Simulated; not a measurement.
# Two-dimensional Ta2CF2, first-principles data

Ta$_{2}$CF$_{2}$:
```
CELL_PARAMETERS angstrom
      2.97059     0.00000     0.00000
     -1.48530     2.57261     0.00000
      0.00000     0.00000    37.00000
ATOMIC_POSITIONS crystal
  F  0.00000 0.00000 0.42498
  Ta 0.66667 0.33333 0.46339
  C  0.00000 0.00000 0.50000
  Ta 0.33333 0.66667 0.53661
  F  0.00000 0.00000 0.57502
```
Free-standing layer in the xy plane with vacuum along z and no interaction between images.

Method: the unnamed program at the r²SCAN+D4 level (PAW). Lattice and atoms are relaxed at this level; other levels are named.

Structure:

- In-plane lattice: a = 2.971 Å
- Distance between the outermost nuclei: 5.55 Å

Electronic structure:

- Electronic character: metallic
- Work function: 3.79 eV
- Gap with spin–orbit coupling: none

Phonons:

- Highest zone-centre frequency: 21.50 THz
- Dynamical stability at Γ: no clearly imaginary mode

Charges:

- Bader charges: F -0.75, Ta +1.65, C -1.80 e

Space group P-3m1 (M2XT2 MXene (hcp sites)-type). The layer was typed in or built on a layer type; whether it exists free-standing was not checked. The r²SCAN+D4 relaxation kept the symmetry of its start. The run is not spin-polarised. As this level gives no gap, phonon frequencies hold no LO–TO term and depend on the k-mesh and smearing (Fermi–Dirac, 0.1 eV here). Spin–orbit coupling is left out wherever it is not named.

Potentials: the later of the program's two PAW sets.
